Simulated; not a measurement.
An input (the run started spin-polarised, from site moments not listed here, and ended ferromagnetic):

Input:
```yaml
crystal:
  lattice:
    - [0.0, 3.2070081752, 3.2070081752]
    - [3.2070081752, 0.0, 3.2070081752]
    - [3.2070081752, 3.2070081752, 0.0]
  atoms:
    - { symbol: Co, position: [0.75, 0.75, 0.75] }
    - { symbol: Co, position: [0.5, 0.5, 0.5] }
    - { symbol: Co, position: [0.125, 0.125, 0.625] }
    - { symbol: Co, position: [0.125, 0.625, 0.125] }
    - { symbol: Co, position: [0.125, 0.125, 0.125] }
    - { symbol: Co, position: [0.625, 0.125, 0.125] }
kpoints:
  mp_grid: { grid: [11, 11, 11] }
  band_path:
    path:
      - [[0.0, 0.0, 0.0], [0.5, 0.0, 0.5], [0.625, 0.25, 0.625]]  # Γ-X-U
      - [[0.375, 0.375, 0.75], [0.0, 0.0, 0.0], [0.5, 0.5, 0.5], [0.5, 0.25, 0.75], [0.5, 0.0, 0.5]]  # K-Γ-L-W-X
    npoints: 18
basis: { xc_grid: 2 }
hamiltonian:
  xc: pbesol
  pseudopotentials: { kind: paw }
magnetization: { spin_polarized: true }
scf:
  n_extra_bands: 18
  convergence: { dr2_threshold: 0.0000000001 }
  occupations: { method: gaussian, width: 0.1 }
checkpoint: { write: metal.run }
output:
  forces: true
  stress: true
  eigenvalues: true
  cutoff_correction: 700 eV
  dos:
    e_range: [-15.0, 12.0]
    de: 0.05
    nscf_kmesh: { grid: [17, 17, 17] }
    projected: { site_lists: { cell: [Co] } }
```

Problem. How many symmetry operations and irreducible k-points will the run report?

Solution. 48 operations, 56 of 1331 k-points.

Problem. With a cutoff of 420 eV, how many plane waves at Γ?

Solution. 1243.

It took very roughly 3 core-minutes on shared server cores.

Space group Fd-3m. The workflow started from a Materials Project entry (that database holds measured and hypothetical structures alike); the Crystallography Open Database copy checked does not list it. It is not the phase usual at ambient conditions (space group No. 194). The PBEsol relaxation kept the symmetry of its start; whether a distortion lowers the energy is not shown. Spin order of the final state: ferromagnetic, chosen from 4 collinear starts compared on coarse meshes (ties went to the first, and starts can fall back to one state), not a proven ground state.

Potentials: the later of the program's two PAW sets.

The program is a plane-wave DFT code.
